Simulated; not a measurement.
**Os: how the result moves with the method**

Structure: Os in a generated model structure, space group P-1, 2 atoms, 37.43 Å³ an atom.

```
CELL_PARAMETERS angstrom
4.01181 -0.00984 0.01261
-2.01443 3.45451 -0.13383
0.01716 -0.20045 5.41709
ATOMIC_POSITIONS crystal
Os 0.64777 0.67869 0.03472
Os 0.96127 0.37177 0.01685
```

Method: PBE, scalar-relativistic, point nuclei, basis target 0.25 meV an atom; all-electron LAPW (development build of 0.2). Sampling: 2×2×1 (shift 0.5, 0.5, 0.0) k-points, Fermi–Dirac smearing of 0.15 eV. No spin polarisation. The k mesh is very coarse, so the numbers hold for this mesh alone. Sphere radii are typed in some runs and not in others. Atoms are numbered as listed.

(1) Predict forces, stress and pressure.

(2) The same cell and mesh with Dirac core shells (Os 2p 3d 3p) and a basis target of 0.025 meV: how does the result move from the first run?

(3) Switch to no relativity and a basis target of 0.025 meV, geometry and mesh held. What moves?

Results:

(1) 
```
atom  Fx (eV/Å)  Fy (eV/Å)  Fz (eV/Å)
 Os1     -2.518      1.727      2.266
 Os2      2.518     -1.727     -2.266
```

Stress tensor (GPa, compression positive), pressure 3.78 GPa:
```
 9.82 -1.91 -0.43
-1.91  5.44  0.39
-0.43  0.39 -3.91
```

(2) The pressure goes from 3.78 to 3.82 GPa (+0.032), and the forces change by 0.003 eV/Å (r.m.s. over the atoms).

(3) The pressure goes from 3.78 to 9.68 GPa (+5.90), and the forces change by 0.577 eV/Å (r.m.s. over the atoms).

Forces in eV/Å:
```
Os1 -2.869  1.710  1.809
Os2  2.869 -1.710 -1.809
```

Time and hardware: 3 timed runs behind this (PBE single point; inputs of 2 atoms) took 13 to 42 s of wall time each, on one thread (processor not recorded). Launch command: `dft run in.yaml --backend cpu --pin off --plain --threads 1 --events-out e.ndjson --runs-dir o`. The hosts were shared with other jobs.
